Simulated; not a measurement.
Input:

Input:
```yaml
crystal:
  lattice:
    - [-3.280105209, 3.280105209, 2.5841530041]
    - [3.280105209, -3.280105209, 2.5841530041]
    - [3.280105209, 3.280105209, -2.5841530041]
  atoms:
    - { symbol: Hf, position: [0.8434614448, 0.6565385552, 0.5] }
    - { symbol: Hf, position: [0.1565385552, 0.3434614448, 0.5] }
    - { symbol: Hf, position: [0.6565385552, 0.1565385552, 0.8130771103] }
    - { symbol: Hf, position: [0.3434614448, 0.8434614448, 0.1869228897] }
    - { symbol: Si, position: [0.75, 0.75, 0.0] }
    - { symbol: Si, position: [0.25, 0.25, 0.0] }
kpoints:
  mp_grid: { grid: [10, 10, 10] }
hamiltonian:
  xc: r2scan
  pseudopotentials: { paw: { folder: ./paw }, kind: paw }
scf:
  occupations: { method: gaussian, width: 0.05 }
relax:
  f_tol: 0.01
  max_steps: 60
  cell: { stress_tol: 0.015 }
output: { eigenvalues: true }
```

Output (shortened):

```
Pseudopotential: Hf, paw, valence charge 26
Pseudopotential: Si, paw, valence charge 4
Functional definition: r2SCAN
Crystal: 6 atoms, lattice volume = 111.213 Å³
Basis set: ecut = 500 eV, 2829 PW (Γ), exchange–correlation on 160×160×160 points (64 copies of the dense FFT grid, shifted against one another)
Bands: 68, of which v1, the nominal top of the filled ones, is band 56 counted from 1 (55 counted from 0)
Symmetry: 16 space group operations
Space group: I4/mcm (ITA 140), of the structure as read, at distance tolerance 4.8e-5 Å
k-points: 102 of 1000
iter 1 solved again at ethr=1.24e-3 eV; its pass at ethr=3.10e-3 eV (dr2=1.39e0 eV) is discarded
SCF iter   1: F=—  HF=-64217.815717 eV  |F-HF|=—  |Δ(HF+E_count)|=         —  Δρ=3.38e-2  dr2=1.38e0  dr2_τ=1.42e-1  ethr=1.24e-3  ⟨swp⟩=1.1  Hψ=32960  notcnv=0
preconditioner: auto → Kerker (q_TF=auto, 2.732 Å⁻¹)
SCF iter   2: F=—  HF=-64218.078151 eV  |F-HF|=—  |Δ(HF+E_count)|=   2.62e-1  Δρ=2.40e-2  dr2=7.21e-1  dr2_τ=1.11e-2  ethr=1.24e-3  ⟨swp⟩=2.0  Hψ=8160  notcnv=0
SCF iter   3: F=—  HF=-64218.074008 eV  |F-HF|=—  |Δ(HF+E_count)|=   4.14e-3  Δρ=7.65e-3  dr2=5.10e-2  dr2_τ=9.46e-3  ethr=6.44e-4  ⟨swp⟩=3.3  Hψ=14815  notcnv=0  defer=5
SCF iter   4: F=—  HF=-64218.037927 eV  |F-HF|=—  |Δ(HF+E_count)|=   3.61e-2  Δρ=2.67e-3  dr2=9.55e-3  dr2_τ=3.65e-4  ethr=4.56e-5  ⟨swp⟩=2.0  Hψ=13837  notcnv=0  defer=77
SCF iter   5: F=—  HF=-64218.035224 eV  |F-HF|=—  |Δ(HF+E_count)|=   2.70e-3  Δρ=9.45e-4  dr2=1.44e-3  dr2_τ=1.21e-4  ethr=8.53e-6  ⟨swp⟩=2.0  Hψ=12028  notcnv=0  defer=77
SCF iter   6: F=—  HF=-64218.034994 eV  |F-HF|=—  |Δ(HF+E_count)|=   2.30e-4  Δρ=1.79e-4  dr2=4.80e-5  dr2_τ=3.85e-6  ethr=1.29e-6  ⟨swp⟩=2.0  Hψ=11546  notcnv=0  defer=77
SCF iter   7: F=—  HF=-64218.035006 eV  |F-HF|=—  |Δ(HF+E_count)|=   1.18e-5  Δρ=7.37e-5  dr2=6.96e-6  dr2_τ=1.77e-7  ethr=4.28e-8  ⟨swp⟩=2.0  Hψ=12479  notcnv=0  defer=77
SCF iter   8: F=—  HF=-64218.035005 eV  |F-HF|=—  |Δ(HF+E_count)|=   8.45e-7  Δρ=1.89e-5  dr2=3.45e-7  dr2_τ=3.03e-8  ethr=6.21e-9  ⟨swp⟩=2.0  Hψ=11294  notcnv=0  defer=77
SCF iter   9: F=-64218.035005 eV  HF=-64218.035005 eV  |F-HF|=3.34e-8  |Δ(HF+E_count)|=   5.83e-8  Δρ=4.72e-6  dr2=2.31e-8  dr2_τ=8.19e-10  ethr=8.93e-11  ⟨swp⟩=8.4  Hψ=34664  notcnv=0
SCF 1 converged in 9 iterations: F = -64218.035005 eV  dr2 = 2.31e-8
relax step   1: F+E_penalty+E_count = -64218.03500540 eV  Δ(F+E_penalty+E_count) = +0.000e0 eV  max|allowed force component| = 1.809e-3 eV/Å  Δτ_max = 0.0000 Å  P = -0.034 GPa  Ω = 111.213 Å³  (9 SCF iters, dr2 threshold 1.00e-7 eV, accepted)
Crystal: 6 atoms, lattice volume = 111.125 Å³
iter 1 solved again at ethr=2.12e-8 eV; its pass at ethr=3.10e-3 eV (dr2=2.38e-5 eV) is discarded
SCF iter   1: F=—  HF=-64218.034722 eV  |F-HF|=—  |Δ(HF+E_count)|=         —  Δρ=1.00e-4  dr2=2.23e-5  dr2_τ=3.38e-4  ethr=2.12e-8  ⟨swp⟩=2.0  Hψ=27010  notcnv=0
preconditioner: auto → Kerker (q_TF=auto, 2.732 Å⁻¹)
SCF iter   2: F=—  HF=-64218.034974 eV  |F-HF|=—  |Δ(HF+E_count)|=   2.52e-4  Δρ=5.40e-5  dr2=4.32e-6  dr2_τ=1.97e-7  ethr=1.99e-8  ⟨swp⟩=2.0  Hψ=12649  notcnv=0
SCF iter   3: F=—  HF=-64218.034976 eV  |F-HF|=—  |Δ(HF+E_count)|=   1.64e-6  Δρ=2.19e-5  dr2=9.88e-7  dr2_τ=2.88e-8  ethr=3.86e-9  ⟨swp⟩=2.0  Hψ=7945  notcnv=0
SCF iter   4: F=—  HF=-64218.034976 eV  |F-HF|=—  |Δ(HF+E_count)|=   8.97e-8  Δρ=5.99e-6  dr2=3.60e-8  dr2_τ=2.21e-9  ethr=8.82e-10  ⟨swp⟩=2.0  Hψ=8710  notcnv=0
SCF iter   5: F=—  HF=-64218.034976 eV  |F-HF|=—  |Δ(HF+E_count)|=   6.44e-9  Δρ=1.21e-6  dr2=2.39e-9  dr2_τ=2.29e-10  ethr=3.69e-12  ⟨swp⟩=5.3  Hψ=34171  notcnv=0
SCF iter   6: F=—  HF=-64218.034976 eV  |F-HF|=—  |Δ(HF+E_count)|=  1.31e-10  Δρ=1.28e-6  dr2=1.58e-9  dr2_τ=5.27e-11  ethr=2.13e-12  ⟨swp⟩=5.0  Hψ=28821  notcnv=0
SCF iter   7: F=-64218.034976 eV  HF=-64218.034976 eV  |F-HF|=2.18e-10  |Δ(HF+E_count)|=   1.66e-9  Δρ=5.27e-7  dr2=4.68e-10  dr2_τ=1.57e-11  ethr=1.41e-12  ⟨swp⟩=4.5  Hψ=24754  notcnv=0
SCF 2 converged in 7 iterations: F = -64218.034976 eV  dr2 = 4.68e-10
relax step   2: F+E_penalty+E_count = -64218.03497592 eV  Δ(F+E_penalty+E_count) = +2.949e-5 eV  max|allowed force component| = 1.096e-2 eV/Å  Δτ_max = 0.0010 Å  P = +0.078 GPa  Ω = 111.125 Å³  energy of the carried Pulay correction = +1.051e-5 eV  (7 SCF …
Crystal: 6 atoms, lattice volume = 111.186 Å³
iter 1 solved again at ethr=1.61e-8 eV; its pass at ethr=3.10e-3 eV (dr2=1.80e-5 eV) is discarded
SCF iter   1: F=—  HF=-64218.034841 eV  |F-HF|=—  |Δ(HF+E_count)|=         —  Δρ=8.64e-5  dr2=1.70e-5  dr2_τ=2.47e-4  ethr=1.61e-8  ⟨swp⟩=2.0  Hψ=26928  notcnv=0
preconditioner: auto → Kerker (q_TF=auto, 2.732 Å⁻¹)
SCF iter   2: F=—  HF=-64218.035018 eV  |F-HF|=—  |Δ(HF+E_count)|=   1.77e-4  Δρ=4.61e-5  dr2=3.39e-6  dr2_τ=1.27e-7  ethr=1.52e-8  ⟨swp⟩=2.0  Hψ=12649  notcnv=0
SCF iter   3: F=—  HF=-64218.035013 eV  |F-HF|=—  |Δ(HF+E_count)|=   5.11e-6  Δρ=1.84e-5  dr2=7.79e-7  dr2_τ=1.81e-8  ethr=3.03e-9  ⟨swp⟩=2.0  Hψ=7945  notcnv=0
SCF iter   4: F=—  HF=-64218.035013 eV  |F-HF|=—  |Δ(HF+E_count)|=   8.64e-8  Δρ=6.10e-6  dr2=3.97e-8  dr2_τ=3.15e-9  ethr=6.95e-10  ⟨swp⟩=2.9  Hψ=12661  notcnv=0
SCF iter   5: F=—  HF=-64218.035013 eV  |F-HF|=—  |Δ(HF+E_count)|=   9.07e-9  Δρ=3.69e-6  dr2=1.22e-8  dr2_τ=8.11e-10  ethr=3.55e-11  ⟨swp⟩=2.0  Hψ=12241  notcnv=0
SCF iter   6: F=—  HF=-64218.035013 eV  |F-HF|=—  |Δ(HF+E_count)|=  8.66e-10  Δρ=8.87e-7  dr2=1.06e-9  dr2_τ=4.17e-11  ethr=1.09e-11  ⟨swp⟩=2.0  Hψ=12645  notcnv=0
SCF iter   7: F=—  HF=-64218.035013 eV  |F-HF|=—  |Δ(HF+E_count)|=  7.28e-11  Δρ=4.67e-7  dr2=4.25e-10  dr2_τ=1.15e-11  ethr=1.00e-12  ⟨swp⟩=2.6  Hψ=12628  notcnv=0
SCF iter   8: F=—  HF=-64218.035013 eV  |F-HF|=—  |Δ(HF+E_count)|=  1.46e-11  Δρ=2.45e-7  dr2=6.56e-11  dr2_τ=4.00e-12  ethr=1.00e-12  ⟨swp⟩=2.0  Hψ=7394  notcnv=0
SCF iter  10: F=-64218.035013 eV  HF=-64218.035013 eV  |F-HF|=5.82e-11  |Δ(HF+E_count)|=  3.64e-11  Δρ=2.64e-8  dr2=6.51e-13  dr2_τ=7.41e-14  ethr=1.00e-12  ⟨swp⟩=5.8  Hψ=36174  notcnv=0
SCF 3 converged in 10 iterations: F = -64218.035013 eV  dr2 = 6.51e-13
relax step   3: F+E_penalty+E_count = -64218.03501258 eV  Δ(F+E_penalty+E_count) = -7.182e-6 eV  max|allowed force component| = 2.215e-4 eV/Å  Δτ_max = 0.0001 Å  P = +0.001 GPa  Ω = 111.186 Å³  energy of the carried Pulay correction = +3.229e-6 eV  (10 SCF iters, accepted)
Crystal: 6 atoms, lattice volume = 111.186 Å³
iter 1 solved again at ethr=1.28e-7 eV; its pass at ethr=3.10e-3 eV (dr2=1.43e-4 eV) is discarded
SCF iter   1: F=—  HF=-64218.035010 eV  |F-HF|=—  |Δ(HF+E_count)|=         —  Δρ=1.40e-6  dr2=5.43e-10  dr2_τ=1.75e-10  ethr=1.28e-7  ⟨swp⟩=3.5  Hψ=45201  notcnv=0
preconditioner: auto → Kerker (q_TF=auto, 2.732 Å⁻¹)
SCF iter   2: F=—  HF=-64218.035009 eV  |F-HF|=—  |Δ(HF+E_count)|=   9.25e-7  Δρ=7.25e-7  dr2=1.60e-10  dr2_τ=4.57e-11  ethr=1.00e-12  ⟨swp⟩=4.2  Hψ=23408  notcnv=0
SCF iter   3: F=—  HF=-64218.035009 eV  |F-HF|=—  |Δ(HF+E_count)|=  3.20e-10  Δρ=4.84e-7  dr2=5.68e-11  dr2_τ=8.86e-12  ethr=1.00e-12  ⟨swp⟩=2.0  Hψ=9792  notcnv=0
SCF iter   4: F=—  HF=-64218.035009 eV  |F-HF|=—  |Δ(HF+E_count)|=  6.55e-11  Δρ=3.33e-7  dr2=2.73e-11  dr2_τ=1.87e-12  ethr=1.00e-12  ⟨swp⟩=1.0  Hψ=6936  notcnv=0
SCF iter   5: F=—  HF=-64218.035009 eV  |F-HF|=—  |Δ(HF+E_count)|=  5.09e-11  Δρ=1.41e-7  dr2=5.72e-12  dr2_τ=2.64e-13  ethr=1.00e-12  ⟨swp⟩=1.0  Hψ=6936  notcnv=0
SCF iter   6: F=-64218.035009 eV  HF=-64218.035009 eV  |F-HF|=2.91e-11  |Δ(HF+E_count)|=  1.46e-11  Δρ=8.31e-8  dr2=2.10e-12  dr2_τ=1.49e-13  ethr=1.00e-12  ⟨swp⟩=5.6  Hψ=30579  notcnv=0
SCF 4 converged in 6 iterations: F = -64218.035009 eV  dr2 = 2.10e-12
relax step   4: F+E_penalty+E_count = -64218.03500908 eV  Δ(F+E_penalty+E_count) = +3.510e-6 eV  max|allowed force component| = 2.221e-4 eV/Å  Δτ_max = 0.0000 Å  P = +0.001 GPa  Ω = 111.186 Å³  stress off target by 1.82e-3 GPa  SCF on the basis re-selected at …
basis re-selected at this cell: Δ(F+E_penalty+E_count) = +3.510e-6 eV, ΔP =  0.000 GPa vs the last step
the relaxation is at rest under the 16 symmetry operations that the run kept from its start: a minimum is not shown …
SCF converged after 6 iterations
Stability not checked: this state was not tested for a lower state beside it, because too few of the mixer's solves of this state at the end of the SCF gave a …
Free energy (F): -64218.035009 eV
Harris-Foulkes:  -64218.035009 eV  (|F-HF|=2.91e-11)
Internal energy: -64218.031859 eV  (E = F + TS)
E sigma→0 (E₀):  -64218.033434 eV
Entropy (-TS):   -0.003150 eV (-0.525 meV/atom)
Fermi energy:    16.844684 eV
--- Per-component energies (eV) ---
  E_band       = -95.990586
  E_kinetic    = 1718.059292
  E_local      = -27145.844163  (includes V_loc(G=0)·N_el)
  E_nonlocal   = 266.671986
  E_hartree    = 13244.223314
  E_xc         = -1115.445945
  E_vxc        = -1227.670300  (∫ρ·V_xc dr)
  E_paw        = -31918.291765  (= ΣΔE_a)
  E_vpaw       = -255.699995  (= ΣTr[D̂ρ^β])
  E_aug_tail   = 0.000365  (compensation charges beyond the density's cutoff)
  E_vtau       = 60.045520  (kinetic-family band-sum trace: ∫τ·v_τ [+ j·A + Jᵃ·Aᵃ] dr)
  E_ewald      = -19268.538293
  E_core_change = 1.133350  (= ΣΔE_core)
  E_smearing   = -0.003150  (= −TS)
  E_closure    = 0.000000  (closes the sum)
  Σ components = -64218.035009   (vs F -64218.035009, Δ=0.00e0)
  [band-id]    e_kinetic+e_local+e_nonlocal+2·e_hartree+e_vxc+e_vpaw+e_augmentation_tail+e_vtau = -95.990667   (vs E_band -95.990586, Δ=-8.08e-5)
--- Forces (eV/Å), atoms counted from 1 ---
  atom   1  Hf    -0.00022213     0.00022213     0.00000000
  atom   2  Hf     0.00022213    -0.00022213     0.00000000
  atom   3  Hf    -0.00022213    -0.00022213     0.00000000
  atom   4  Hf     0.00022213     0.00022213     0.00000000
  atom   5  Si     0.00000000     0.00000000     0.00000000
  atom   6  Si     0.00000000     0.00000000     0.00000000
  max |Σ_I F_I| component: 2.78e-17 eV/Å
--- Stress (GPa, compression-positive) ---
        0.001818       0.000000       0.000000
        0.000000       0.001818       0.000000
        0.000000       0.000000      -0.000287
  P = ⅓ Tr σ = 0.0011 GPa (0.011 kbar)
--- Band table (eV; the first three rows and the last of 102) ---
  k-point 0: bands = ["-46.3852", "-46.3479", "-46.3076", "-46.3076", "-14.6162", "-14.6089", "-14.4761", "-14.4761", "-14.4528", "-14.4528", "-14.3414", "-14.3213", "-14.3153", "-14.0045", "-13.9960", "-13.9960", "5.1581", "5.2244", "5.2287", "5.2301", …
  k-point 1: bands = ["-46.3840", "-46.3477", "-46.3090", "-46.3076", "-14.6153", "-14.6105", "-14.4757", "-14.4744", "-14.4631", "-14.4530", "-14.3374", "-14.3192", "-14.2958", "-14.0102", "-14.0079", "-13.9963", "5.1682", "5.2249", "5.2281", "5.2300", …
  k-point 2: bands = ["-46.3807", "-46.3469", "-46.3131", "-46.3076", "-14.6263", "-14.5923", "-14.5135", "-14.4728", "-14.4534", "-14.4369", "-14.3426", "-14.3159", "-14.2453", "-14.0482", "-14.0185", "-13.9970", "5.1881", "5.2236", "5.2294", "5.2304", …
  k-point 101: bands = ["-46.3461", "-46.3352", "-46.3352", "-46.3321", "-14.6973", "-14.6249", "-14.5575", "-14.3918", "-14.3918", "-14.3591", "-14.3178", "-14.2461", "-14.1407", "-14.1407", "-14.1060", "-14.1060", "5.2152", "5.2287", "5.2321", "5.2321", …
--- Relaxed structure (3 steps of the walk, 2 accepted, 1 SCFs on fresh bases) ---
  F+E_penalty+E_count = -64218.03500908 eV   max|allowed force component| = 2.221e-4 eV/Å   (the final SCF, on the basis selected at the relaxed cell)
  cell:  # Å, volume = 111.1857 Å³
    - [-3.2797312796615743, 3.2797312796615743, 2.584117633643238]
    - [3.2797312796615743, -3.2797312796615743, 2.584117633643238]
    - [3.2797312796615743, 3.2797312796615743, -2.584117633643238]
  atoms:
    - { symbol: Hf, position: [0.8434750654897537, 0.6565249345102462, 0.4999999999999999] }
    - { symbol: Hf, position: [0.1565249345102461, 0.34347506548975376, 0.4999999999999999] }
    - { symbol: Hf, position: [0.6565249345102461, 0.15652493451024613, 0.813049869020492] }
    - { symbol: Hf, position: [0.34347506548975393, 0.8434750654897538, 0.18695013097950766] }
    - { symbol: Si, position: [0.7500000000000001, 0.7500000000000001, 0.0] }
    - { symbol: Si, position: [0.25, 0.25, 0.0] }
```

Cost: very roughly 5 core-minutes on shared cores.

The workflow started from a Materials Project entry (that database holds measured and hypothetical structures alike); the Crystallography Open Database copy checked does not list it. Whether it is the stable phase at ambient conditions was not checked. The r²SCAN relaxation kept the symmetry of its start; whether a distortion lowers the energy is not shown. No spin polarisation was allowed. Spin–orbit coupling is left out wherever it is not named.

Potentials: the earlier of the program's two PAW sets. The files were generated under PBE; for other functionals the program regenerates the frozen cores, and for LDA and PBEsol the local potential too.

The program is a plane-wave DFT code.
